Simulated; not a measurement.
Formation energies at 0 K from DFT-r²SCAN with PAW potentials, against the elements in the same set-up, with no fitted corrections:

| phase | ΔH_f (eV/atom) |
|---|---|
| MoPt, Pmma (Mo on 2e, Pt on 2f) | -0.353 |
| Mo3Pt, A15 (Cr3Si type) | -0.102 |
| MoPt2, Immm (Mo on 2a, Pt on 4i) | -0.391 |

### Question
Is MoPt3, Pmm2 (Mo on 1a, Pt on 1d, Pt on 1c, Pt on 1b) stable against these phases and the elements? Estimate its formation energy too.

### Answer
Its ΔH_f is -0.184 eV/atom. The lowest competing mixture is 0.75 MoPt2 + 0.25 Pt (fractions of atoms) at -0.294 eV/atom, so it lies 110 meV/atom above it and would decompose. The full set behind this holds at least three quarters of the ordered compounds of these elements in the selection from the Crystallography Open Database that was checked; others could change the result.

Standing as an ambient phase not checked: MoPt3, Pmm2 (Mo on 1a, Pt on 1d, Pt on 1c, Pt on 1b); MoPt, Pmma (Mo on 2e, Pt on 2f); Mo3Pt, A15 (Cr3Si type); MoPt2, Immm (Mo on 2a, Pt on 4i). Perhaps ordered models of mixed-site phases: MoPt3, Pmm2 (Mo on 1a, Pt on 1d, Pt on 1c, Pt on 1b); MoPt, Pmma (Mo on 2e, Pt on 2f). All cells were relaxed under the symmetry of their starts (and spin orders); stability against distortions was not tested throughout. Rows with no word on spin ran without spin polarisation. Spin–orbit coupling is left out wherever it is not named.

Potentials: the later of the program's two PAW sets.

Formation energies count from the lowest solids of the elements computed at the same level, not from gases.
